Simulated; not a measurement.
The relaxed structure here is a generated cell of BaF2: the first start was made by a random draw of sites in a space group, and the end was not matched to a known phase here, so it may be hypothetical. Known forms of BaF2 include space group No. 225.

One stationary structure of BaF$_{2}$. Space group P4/mmm (No. 123). Method: PBE (plane waves to 420 eV, PAW, scalar-relativistic).

```cif
data_BaF2
_chemical_formula_sum 'Ba1 F2'
_space_group_name_H-M_alt 'P 1'
_space_group_IT_number 1
_cell_length_a 3.89833
_cell_length_b 3.89833
_cell_length_c 4.90148
_cell_angle_alpha 90.000
_cell_angle_beta 90.000
_cell_angle_gamma 90.000
loop_
_space_group_symop_operation_xyz
  'x, y, z'
loop_
_atom_site_label
_atom_site_type_symbol
_atom_site_fract_x
_atom_site_fract_y
_atom_site_fract_z
_atom_site_occupancy
Ba1 Ba 0.50000 0.50000 0.50000 1
F1 F 0.50000 0.50000 0.00000 1
F2 F 0.00000 0.00000 0.50000 1
```

What band gap does PBE give?

4.91 eV, direct within 0.03 eV (at Γ) (no spin-orbit coupling).

Predict the smallest direct gap from PBE.

4.92 eV at Γ.

No spin polarisation in the result.

The run could not lose the symmetry of its start: the end is stationary, and may be a saddle point rather than a minimum.
